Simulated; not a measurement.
## One site varied: 4H type, P6₃mc compounds of N

A comparison from first-principles data. All rows share the structure (4H type, P6₃mc) and keep N fixed, while the element on the remaining site is varied. Ratios to the reference expose how stiffness follows bond length.

4H-InN serves as the reference.

**Data**

Methods, by column: bond length, volume per atom: PBEsol, relaxed cell; bulk modulus, shear modulus: PBEsol, elastic tensor, Hill average; gap: PBEsol.

Model: ln(d/d_ref), a natural logarithm; ln(K/K_ref), a natural logarithm; relative value = row/reference.

```tsv
crystal	shortest bond (Å)	V (Å³/atom)	K (GPa)	G (GPa)	gap (eV)	ln(d/d_ref)	ln(K/K_ref)	K (relative)
4H-GaN	1.946	11.37	189	107	1.79	−0.103	0.336	1.40
4H-AlN	1.892	10.48	201	119	3.90	−0.131	0.398	1.49
4H-BN	1.560	5.87	386	389	5.37	−0.324	1.051	2.86
4H-InN, reference	2.157	15.49	135	53.6	0.00	0.000	0.000	1.00
```

Started from generated or typed cells, with no claim that the phase is known: 4H-GaN; 4H-AlN; 4H-BN; 4H-InN. Over 15 meV/atom above the lowest phase of their formula at hand: 4H-BN (68 meV/atom, r²SCAN). No gap (0.00) means none at this level, which can close a small real gap. Spin–orbit coupling is left out unless named; it moves the gap of 4H-GaN by under 0.05 eV.

**Worked example**

Worked for 4H-AlN:

- ln(d/d_ref): ln(1.892/2.157) = −0.131
- ln(K/K_ref): ln(201/135) = 0.398
- relative bulk modulus: 201/135 = 1.49

**Result**

By relative bulk modulus (highest first): 4H-BN (2.86 ± 0.14), 4H-AlN (1.49 ± 0.074) ≈ 4H-GaN (1.40 ± 0.070), 4H-InN (1.00 ± 0.050). The ± follows from allowances picked for this note (bulk modulus 5 %), carried to first order and added in quadrature, each row's own inputs moving alone; ≈ joins neighbours closer than their two ± added in quadrature.

**Caveats**

Members need not be the stable phase of their formula. Rows are a sample of the computed members of this series, without regard to agreement with measurement. Limits of the draw: no layered crystals, gaps over 0.2 eV where gaps are compared; for moduli and speeds, an anisotropy index under 2.5, no layered crystals. As a rule kept out of such tables: 4f compounds, open-shell compounds run without a Hubbard term, cells found unstable in the tests at hand, cells close to a higher symmetry, and runs set to a pressure or over 12 % in volume from the crystal's fullest run.
